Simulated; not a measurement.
LaN:
Space group P4/nmm, origin choice 1 (No. 129); a = b = 4.389 Å, c = 3.612 Å, α = β = γ = 90.00°

```tsv
atom	site	symmetry	x	y	z
La	2c	4mm	0.5000	0.0000	0.2776
N	2a	-4m2	0.0000	0.0000	0.0000
```

Relaxed at zero pressure with the unnamed program at the PBEsol level (PAW).

### Question
The volume is lowered by 9 % and shape and atoms relax at that volume. What pressure results, and how do the axes share the change?

### Answer
7.4 GPa; a -1.8 %, b -1.8 %, c -5.5 %; the energy rises by 32 meV/atom.

### Question
The gap sampled on the k-mesh is 1.34 eV before. And after?

### Answer
0.81 eV.

### Question
Give the new structure.

### Answer

Space group P4/nmm, origin choice 1 (No. 129); a = b = 4.3084 Å, c = 3.4120 Å, α = β = γ = 90.00°

```json
[
 {"atom": "La", "site": "2c", "symmetry": "4mm", "x": "0.5000", "y": "0.0000", "z": "0.3032"},
 {"atom": "N", "site": "2a", "symmetry": "-4m2", "x": "0.0000", "y": "0.0000", "z": "0.0000"}
]
```

The phase is kept; no other phase was compared at this pressure.

The first step of the workflow began from a Materials Project structure, measured or hypothetical; the Crystallography Open Database copy checked does not list it. COD files the formula under space group No. 225, so this cell is another polymorph or a model. Whether it is the stable phase at ambient conditions was not checked. The cell was relaxed with PBEsol under the symmetry of its start. At this level the phase is mechanically unstable. Spin–orbit coupling is left out wherever it is not named.

Potentials: the later of the program's two PAW sets.
